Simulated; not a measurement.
According to the unnamed program at the r²SCAN level (PAW), C in the cubic phase (Fd-3m; C on 8b, C on 32e) relaxes to a = 9.589 Å. C on 8b has 4 nearest neighbours from 1.48 Å (tetrahedral).

It is gapped at this level: 5.12 eV (smallest direct gap 5.13 eV). The valence maximum lies at L and the conduction minimum on the K–Γ line, 11 % of the way from K (12 equivalent valleys). HSE06 on the same cell gives 6.13 eV. Electrons at the band edge weigh 1.2, 3.0, 9.5 mₑ (principal values).

An equation-of-state fit gives a bulk modulus of 87.4 GPa. The relaxed-ion elastic constants in GPa are C11 = 95.5, C12 = 83.6, C44 = 15.9. The elastic constants imply a Debye temperature near 416 K.

The start of the workflow was typed in or built on a structure type. Its sites differ from those of the usual phase in this space group: another stacking or structure type. Symmetry was held in the r²SCAN relaxation; its stability against distortions is not shown here.

Potentials: the later of the program's two PAW sets.
